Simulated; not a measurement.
BeSe:
```
BeSe
1.0
    0.00000     2.57341     2.57341
    2.57341     0.00000     2.57341
    2.57341     2.57341     0.00000
Se Be
1 1
Direct
  0.75000   0.75000   0.75000
  0.00000   0.00000   0.00000
```

Relaxed with HSE06. Special points in fractions of this cell's reciprocal vectors: Γ (0.000, 0.000, 0.000); X (0.500, 0.000, 0.500); U (0.625, 0.250, 0.625); K (0.375, 0.375, 0.750); L (0.500, 0.500, 0.500); W (0.500, 0.250, 0.750).

Problem. List the band energies nearest the valence-band maximum at these points for plane-wave PAW HSE06.

Solution. In eV from the valence-band maximum; about four levels below and three above (degenerate sets whole), none deeper than 8.9 eV; points with the same levels are listed once.

| k | below | above |
|---|---|---|
| Γ | 0.00 0.00 0.00 | 5.44 6.08 6.08 6.08 |
| X | -5.59 -2.88 -2.88 | 3.47 5.11 13.30 13.30 |
| U | -5.12 -4.35 -2.40 | 4.66 7.91 11.10 |
| L | -6.25 -1.16 -1.16 | 5.34 7.05 7.05 |
| W | -4.86 -4.12 -3.54 | 7.11 8.39 8.47 |

Space group F-43m (zinc blende). The cell was relaxed with HSE06 under the symmetry of its start. The hybrid was solved on a coarse mesh, the path and, where they were found, the r²SCAN edge points; its band edges are the extreme levels among these. Spin–orbit coupling is left out wherever it is not named.

Potentials: the later of the program's two PAW sets.
